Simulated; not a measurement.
**Is this Si₃As₄ structure a true minimum?**

It was reached by relaxing an invented guess, and it needn't be the stable form of this composition.

These are results of an electronic-structure code, DFT PBE, scalar-relativistic, plane waves, PAW, not measurements. Plane waves to 420 eV, a k mesh through Γ of 8×8×8 on the computed 7-atom cell and Gaussian smearing (0.10 eV); no spin polarisation.

The cell below (7 atoms, space group I4/mmm (No. 139)) is relaxed within its symmetry.

```
CELL_PARAMETERS angstrom
-4.11923 4.11923 3.36905
4.11923 -4.11923 3.36905
4.11923 4.11923 -3.36905
ATOMIC_POSITIONS crystal
Si 0.75000 0.25000 0.50000
Si 0.25000 0.75000 0.50000
Si 0.00000 0.00000 0.00000
As 0.00000 0.70386 0.70386
As 0.00000 0.29614 0.29614
As 0.70386 0.00000 0.70386
As 0.29614 0.00000 0.29614
```

For the test it was strained at random (σ = 1.5 % a component), the atoms were moved at random (σ = 0.10 Å), and all was relaxed again on a coarse 4×4×4 mesh (in the run’s order of axes) with 0.20 eV smearing, with no symmetry imposed.

Q: What happens?

A: It doesn't return. The energy falls by 420 meV/atom on that mesh, the volume changes by -26.1 %, and the end has space group P1 (No. 1) at a loose tolerance. Relaxed again on an 8×8×8 mesh with 0.02 eV smearing, the new structure lies 413 meV/atom below the first (mesh in the axes of the run's cell; the cell below is made exact in the group named). Space group P1 (No. 1), triclinic, a = 5.947 Å, b = 5.994 Å, c = 6.137 Å, α = 112.1°, β = 116.0°, γ = 98.1°. 

```
Si As
1.0
     5.94694    0.00000    0.00000
    -0.84840    5.93345    0.00000
    -2.69205   -2.71906    4.79842
Si As
3 4
Direct
  0.46054 0.49897 0.72134
  0.49942 0.56955 0.26027
  0.01936 0.84331 0.01112
  0.10739 0.44849 0.81606
  0.84478 0.56095 0.15084
  0.45560 0.19114 0.32626
  0.61292 0.88758 0.71411
```

Wall times with 7 atoms in the input, where recorded: PBE single point, 2.2 s; PBE cell relaxation (3 runs), 45 s to 3.6 min each. They ran on one thread of AMD EPYC 9R45 (Zen 5). Launch command: `dft run input.yaml --threads 1 --pin off --max-ram 2560MiB --backend cpu --events-out ev --progress --plain --runs-dir out`. This isn't a like-for-like benchmark. The hosts were shared with other jobs. The program was a development build.
